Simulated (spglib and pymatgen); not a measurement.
Space group P6₃/m (No. 176); a = b = 7.544 Å, c = 4.372 Å, α = β = 90.00°, γ = 120.00°

| atom | site | symmetry | x | y | z |
|---|---|---|---|---|---|
| La | 2c | -6.. | 0.3333 | 0.6667 | 0.2500 |
| Cl | 6h | m.. | 0.3897 | 0.3036 | 0.2500 |

Question: Expand the sites to the full conventional cell.

Answer: 8 atoms, in fractional coordinates:

```
atom       x       y       z
----  ------  ------  ------
La    0.3333  0.6667  0.2500
La    0.6667  0.3333  0.7500
Cl    0.0861  0.3897  0.7500
Cl    0.3036  0.9139  0.7500
Cl    0.3897  0.3036  0.2500
Cl    0.6103  0.6964  0.7500
Cl    0.6964  0.0861  0.2500
Cl    0.9139  0.6103  0.2500
```

Coordinates from mp-22896 of the Materials Project (computed, not measured). Analysis: spglib and pymatgen, 0.01 Å.
